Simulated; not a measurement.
Task: Each is relaxed and computed with plane-wave PAW PBE. Which is the only metal?
(A) FeH, rock salt
(B) CsH, rock salt
(C) BaAlSiH, P3m1 (Ba on 1a, Al on 1c, Si on 1b, H on 1c)
(D) RbH, rock salt

Result: A, FeH, rock salt. FeH: metal; CsH: gap 2.36 eV (direct); RbH: gap 2.92 eV (direct); BaAlSiH: gap 0.72 eV (indirect). Spin orders computed, not proven ground states: FeH, rock salt ferromagnetic. Standing as an ambient phase not checked: FeH, rock salt; CsH, rock salt; RbH, rock salt; BaAlSiH, P3m1 (Ba on 1a, Al on 1c, Si on 1b, H on 1c). All cells were relaxed under the symmetry of their starts (and spin orders); stability against distortions was not tested throughout. Spin–orbit coupling is left out wherever it is not named.

Potentials: the later of the program's two PAW sets.
